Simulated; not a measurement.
Zn4Te3S in space group P-4m2 (No. 115; Pearson symbol tP8), DFT-PBEsol with PAW potentials, all energies at zero smearing, with the estimated change up to a 700 eV cutoff added, with one set of potentials and settings (totals compare only within such a set). Cell of 8 atoms (4 Zn, 1 S, 3 Te): -34717.073 eV.

| element | reference phase | E (eV/atom) |
|---|---|---|
| Zn | P6_3/mmc, 2 atoms in the cell | -3280.9105 |
| S | Fddd, 32 atoms in the cell | -884.8925 |
| Te | P3_121, 3 atoms in the cell | -6901.6024 |

Formation energy per atom, worked out: (-34717.073 − 4×(-3280.9105) − 1×(-884.8925) − 3×(-6901.6024))/8 = -0.466 eV/atom (-45 kJ per mol of atoms), at 0 K, without zero-point energy or fitted corrections.

The start of the workflow was typed in or built on a structure type; neither database checked (COD, Materials Project) lists it. Its standing as an ambient phase is unchecked. Symmetry was held in the PBEsol relaxation; its stability against distortions is not shown here. The references are the lowest solids computed at this level, not always the standard phases. Spin–orbit coupling is left out wherever it is not named.

Potentials: the earlier of the program's two PAW sets. The files were generated under PBE; for other functionals the program regenerates the frozen cores, and for LDA and PBEsol the local potential too.
